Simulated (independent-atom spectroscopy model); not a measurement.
# Microprobe k-ratios of La₃InN

Material: La₃InN, density 6.72 g/cm³ (from a cell in the Crystallography Open Database). Simulated microprobe data: single-scattering Monte Carlo (8000 tracks, Dirac elastic cross sections, Joy-Luo stopping), k-ratios against notional pure-element standards, absorption on the way out, no fluorescence or Coster-Kronig feeding. H to Be give no line. Absorption of lines under 1 keV comes from tables that are poor there, so their k-ratios are uncertain by tens of per cent; lines near an edge of the matrix are ill-defined too.

Beam 20 keV at normal incidence, take-off angle 40°.

```tsv
line	mass share (%)	k-ratio	k / mass fraction	escaping fraction	mean depth (nm)
La Lα	76.4	0.714	0.93	0.85	380
In Lα	21.0	0.200	0.95	0.77	400
N Kα	2.6	0.0159	0.62	0.19	470
```

Run: 1.0 s of CPU time on 1 thread of Intel(R) Xeon(R) Processor @ 2.60GHz (shared host), peak memory 0.87 GiB. The time includes the standards where they had not yet been cached.
